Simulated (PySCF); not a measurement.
A molecule has these computed properties:

dipole moment (M06-2X/def2-TZVPD, PySCF; gas phase, geometry B3LYP-D3(BJ)/def2-TZVP): 2.54 D
dipole moment (ωB97X/def2-TZVPD, PySCF; gas phase, geometry B3LYP-D3(BJ)/def2-TZVP): 2.52 D
dipole moment (PBE/def2-TZVPD, PySCF; gas phase, geometry B3LYP-D3(BJ)/def2-TZVP): 2.17 D
mean static polarisability (ωB97X/def2-TZVPD, PySCF; gas phase, geometry B3LYP-D3(BJ)/def2-TZVP): 75.6 bohr³
mean static polarisability (PBE/def2-TZVPD, PySCF; gas phase, geometry B3LYP-D3(BJ)/def2-TZVP): 75.6 bohr³
mean static polarisability (M06-2X/def2-TZVPD, PySCF; gas phase, geometry B3LYP-D3(BJ)/def2-TZVP): 73.6 bohr³

Problem. To which candidate do these values belong?
A. CH3Zn+ (SMILES [CH3][Zn+])
B. CH4Zn (SMILES [CH3][ZnH])
C. IZn (SMILES [Zn][I], multiplicity 2)
D. I2In (SMILES [I][In][I], multiplicity 2)

Solution. C, IZn (SMILES [Zn][I], multiplicity 2). The others differ: CH3Zn+ (SMILES [CH3][Zn+]) has mean static polarisability 34.7 bohr³ (PBE/def2-TZVPD, PySCF) and mean static polarisability 35.0 bohr³ (M06-2X/def2-TZVPD, PySCF); I2In (SMILES [I][In][I], multiplicity 2) has mean static polarisability 135 bohr³ (PBE/def2-TZVPD, PySCF; gas phase, geometry B3LYP-D3(BJ)/def2-SVP) and dipole moment 1.87 D (PBE/def2-TZVPD, PySCF; gas phase, geometry B3LYP-D3(BJ)/def2-SVP); CH4Zn (SMILES [CH3][ZnH]) has dipole moment 0.49 D (ωB97X/def2-TZVPD, PySCF; gas phase, geometry PBE0-D3(BJ)/def2-TZVP) and mean static polarisability 40.3 bohr³ (ωB97X/def2-TZVPD, PySCF; gas phase, geometry PBE0-D3(BJ)/def2-TZVP).
